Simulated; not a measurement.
Rh (fcc (Cu type)), relaxed and computed with several functionals (plane waves, PAW). Much of their spread follows the volume that each gives.

| functional | V (Å³/atom) | B₀ by P(V) fit (GPa) |
|---|---|---|
| r²SCAN | 13.72 | 282 |
| PBEsol | 13.50 | 295 |
| PBE | 14.05 | ? |
| LDA | 13.23 | 317 |

Problem. Fit a straight line to ln B₀ against ln V and predict the withheld value.

Solution. Least squares on the 3 shown rows: ln B₀ = -3.23 × ln V + (14.098), with a scatter below 1 %. For PBE this gives 260. The run itself gave 257, slightly lower and outside the scatter of the fit: PBE's volume lies beyond those of the fitted rows, so this is an extrapolation.

All cells were relaxed under the symmetry of their starts (and spin orders); stability against distortions was not tested throughout. Rows with no word on spin ran without spin polarisation. Scalar-relativistic: spin–orbit coupling is off unless named, which matters more the heavier the elements.

Potentials: the earlier of the program's two PAW sets. The files were generated under PBE; for other functionals the program regenerates the frozen cores, and for LDA and PBEsol the local potential too.

The program is a plane-wave DFT code.
